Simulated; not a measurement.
**Understanding CmSb (CrB-type structure) from first principles**

Method: PBE+U (U_eff = 4 eV on Cm 5f), scalar-relativistic; collinear spin; PAW, 420 eV, 8×8×6 k-mesh, Gaussian smearing of 0.05 eV; PAW files: the program's generated set soft_2.

This is a trial structure: such lanthanide and actinide compounds mostly take the rock-salt structure.

The relaxed structure (symmetry read at 0.01 Å). It takes space group Cmcm (No. 63, orthorhombic). The conventional cell has a = 4.196 Å, b = 11.944 Å, c = 4.820 Å, α = 90.00°, β = 90.00°, γ = 90.00°. Cm (site symmetry m2m) has 7 Sb at 3.15 to 3.52 Å as nearest neighbours. Sb (site symmetry m2m) has 7 Cm at 3.15 to 3.52 Å as nearest neighbours. (Shells end 15 % past the nearest neighbour.)

Q: Should it be a metal or an insulator?

A: Formal charges Cm³⁺, Sb³⁻ leave Cm³⁺ with an open 5f⁷ shell. The run still finds no gap: within 0.1 eV of the Fermi level the projected states are 46 % Sb 5p, 41 % Cm 6d.

Q: What moment should the f shell carry?

A: Hund's first rule gives Cm³⁺ with 7 f electrons 7 unpaired spins, a spin moment of 7 μB; the run has 6.94 μB on Cm (atomic spheres) and 7.07 f electrons on orthogonalised orbitals. The moment is close to the ion's, so in this run the shell is localised and nearly fully polarised.

Q: How ionic is it?

A: Bader charges against formal ones: Cm +1.28 (+3), Sb −1.28 (−3). The cations give up 43 % of the formal charge; Bader charges stay under formal ones because the anions' density reaches into the cations' basins, the more so the higher the formal charge and the softer the anion.

All results together:

* Volume: 30.19 Å³/atom
* Band gap: zero (metallic)
* Density of states at the Fermi level: about 0.2 states/(eV·atom)
* Magnetic state: ferromagnetic
* Site spin moments: Cm 6.94; Sb -0.14 μB
* Spin moment of the cell: 14.04 μB
* Bader charges: Cm 1.28; Sb -1.28 e
* f electrons (orthogonalised atomic orbitals): Cm 7.07

Spin–orbit coupling, which matters for such heavy elements, is left out. The run wasn't fully tested for a lower electronic state. Site moments are of spin, integrated over atomic spheres.

Timing: the run behind this (4 atoms in its input, 3 SCF iterations) took 2.8 min of wall time on 2 threads (processor not recorded). The program was a development build.
